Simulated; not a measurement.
An elastic tensor (GPa, Voigt order, standard axes) from plane-wave PAW PBEsol:

```
 191  57.1  39.2   0.0   0.0   0.0
57.1   191  39.2   0.0   0.0   0.0
39.2  39.2   220   0.0   0.0   0.0
 0.0   0.0   0.0  54.5   0.0   0.0
 0.0   0.0   0.0   0.0  54.5   0.0
 0.0   0.0   0.0   0.0   0.0  66.8
```

Q: Pick the material that matches.
A. InSb, NiAs type
B. BeS, wurtzite
C. SnMo2C, P6_3/mmc (Sn on 2d, Mo on 4f, C on 2a)

A: B, BeS, wurtzite

Space group P6_3mc (wurtzite). The start of the workflow was typed in or built on a structure type; neither database checked (COD, Materials Project) lists it. COD files the formula under space group No. 216, so this cell is another polymorph or a model. Its standing as an ambient phase is unchecked. The PBEsol relaxation kept the symmetry of its start; phonons on a q-mesh show no instability.

Potentials: the earlier of the program's two PAW sets. The files were generated under PBE; for other functionals the program regenerates the frozen cores, and for LDA and PBEsol the local potential too.
